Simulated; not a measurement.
**From formation energies to a reaction energy: In2TeH2**

All numbers below come from DFT PBE, scalar-relativistic, plane waves, PAW. Settings: cutoff 420 eV, Γ-centred meshes spaced at most about 0.3 Å⁻¹, and about 0.25 Å⁻¹ or finer for metals (2π included), Gaussian smearing. No spin polarisation.

Energies over the elements count from the elements' standard structures at the same level (H₂ as a molecule), with no fitted energy shifts.

All energies are static (0 K, no zero-point motion). These runs have no spin–orbit coupling, which can matter for Te. The reference form of Te is held partly by dispersion forces, which this level lacks. With hydrogen, zero-point motion can shift formation energies by some tens of meV/atom.

A trial structure of In2TeH2 (reached from: CeMn2Si2 type (I4/mmm); relaxed: space group I4/mmm (No. 139), a = 4.521 Å, c = 9.789 Å) has a formation energy of 0.358 eV/atom. At its composition the lowest mixture among the elements and 6 reference phases computed alike (others may be missing) consists of these:

```tsv
phase	source	ΔE_f (eV/atom)
In (solid)	element	-0.002
H2 (gas)	element	0.000
In4Te3 (Pnnm)	Materials Project	-0.286
```

The lowest database cell of In (-0.002) lies slightly below the reference, hence the non-zero entry.

**Question.** Write the balanced decomposition and find its energy per atom, per formula unit and per mole of formula units.

**Answer.** Balancing In, Te and H gives 3 In2TeH2 → 2 In + 3 H2 + In4Te3. The left side holds 15 atoms, and the products take 2/15 (In), 6/15 (H2) and 7/15 (In4Te3) of them. The mixture therefore lies at 2/15 × (-0.002) + 6/15 × (0.000) + 7/15 × (-0.286) = -0.134 eV/atom. The reaction energy is -0.134 − (0.358) = -0.492 eV/atom. Times 5 atoms that is -2.460 eV per In2TeH2, and times 96.485 it is -237 kJ per mole of In2TeH2. Decomposition is downhill, so the trial structure is unstable against this mixture. Entropy of the gas would favour the products further at finite temperature.
